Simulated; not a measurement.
Given:

ScAg:
```
ScAg
1.0
    3.38196     0.00000     0.00000
    0.00000     3.38196     0.00000
    0.00000     0.00000     3.38196
Sc Ag
1 1
Direct
  0.50000   0.50000   0.50000
  0.00000   0.00000   0.00000
```

This is the PBEsol-relaxed structure.

Task: All from PBEsol in a plane-wave PAW code, unless another level is named. Give the formation energy from the elements (no fitted shifts).

Result: -0.31 eV/atom.

Task: Give the density of states at the Fermi level.

Result: 0.72 states/eV per atom (mean over ±0.08 eV).

Task: Predict the gap with spin–orbit coupling.

Result: none (metallic).

Space group Pm-3m (CsCl type). The cell is a constructed one: a structure type filled with these elements; the Crystallography Open Database files this formula in space group No. 221, but the cells were not matched. Whether it is the stable phase at ambient conditions was not checked. Symmetry was held in the PBEsol relaxation; of distortions, only those at the zone centre were tested. The run is not spin-polarised. The references are the lowest solids computed at this level, not always the standard phases. Spin–orbit coupling is left out wherever it is not named.

Potentials: the earlier of the program's two PAW sets. The files were generated under PBE; for other functionals the program regenerates the frozen cores, and for LDA and PBEsol the local potential too.
